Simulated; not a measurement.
Computed with an electronic-structure code (plane waves, PAW, 420 eV cutoff): PBEsol, scalar-relativistic, no spin polarisation, Γ-centred 8×8×8 mesh, 0.05 eV Gaussian smearing; PAW files: the program's generated set soft_2.

The calculation on XI3, where X is one element, gave:

* Space group: Fm-3m (No. 225)
* Conventional cell: a = 7.824 Å, b = 7.824 Å, c = 7.824 Å, α = 90.00°, β = 90.00°, γ = 90.00°
* Volume: 29.93 Å³/atom
* Band gap: zero (metallic)
* Density of states at the Fermi level: about 0.7 states/(eV·atom)
* f electrons (orthogonalised atomic orbitals): X 0.67
* Formation energy from the elements (0 K, uncorrected): -0.67 eV/atom
* Bulk modulus (Birch–Murnaghan): 55 GPa
* Pressure derivative B0′: 4.5

Sites: X on 4a, I on 4b, I on 8c.

Question: Which element is X?
A. Pa
B. Ra
C. Ac
D. Th

Answer: D. X is Th, so the compound is ThI3.

This is a trial structure; measured cells of the compound in the Crystallography Open Database are in space group Cccm.

Spin–orbit coupling, which matters for such heavy elements, is left out. The cell is a metal with an odd number of electrons, and spin polarisation wasn't tried.

Timing: 5 of the runs behind this (PBEsol single point; inputs of 4 atoms) took 1.8 to 8.6 s of wall time each (median 1.9 s), on 4 threads (processor not recorded). The program was a development build.
